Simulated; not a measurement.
Hg, first-principles data

Hg:
```cif
data_Hg
_chemical_formula_sum 'Hg1'
_space_group_name_H-M_alt 'P 1'
_space_group_IT_number 1
_cell_length_a 3.20046
_cell_length_b 3.20046
_cell_length_c 3.20046
_cell_angle_alpha 109.519
_cell_angle_beta 109.519
_cell_angle_gamma 109.376
loop_
_space_group_symop_operation_xyz
  'x, y, z'
loop_
_atom_site_label
_atom_site_type_symbol
_atom_site_fract_x
_atom_site_fract_y
_atom_site_fract_z
_atom_site_occupancy
Hg1 Hg 0.50000 0.50000 0.00000 1
```

Space group Im-3m (No. 229), bcc (W type); conventional cell a = b = c = 3.696 Å, α = β = γ = 90.00°.

Method: PBE+D3(BJ) in a plane-wave PAW code. Structure relaxed to zero pressure with the same functional. Other levels are named where they apply.

Cell and energy:

- Volume per atom: 25.24 Å³
- Density: 13.20 g/cm³

Electronic structure:

- Electronic character: metallic (no gap)
- Density of states at the Fermi level: 0.21 states/eV per atom (mean over ±0.08 eV)

The first step of the workflow began from a Materials Project structure, measured or hypothetical; the Crystallography Open Database copy checked does not list it. It is not the usual solid phase (space group No. 166). The cell was relaxed with PBE+D3(BJ) under the symmetry of its start; whether a distortion lowers the energy is not shown. The substance is a gas or liquid at ambient conditions. The pairwise dispersion correction was not fitted to metals. Point labels and valley counts follow the cell and symmetry of the run, lower than the named group. Scalar-relativistic: spin–orbit coupling is off unless named, which matters more the heavier the elements.

Potentials: the later of the program's two PAW sets.
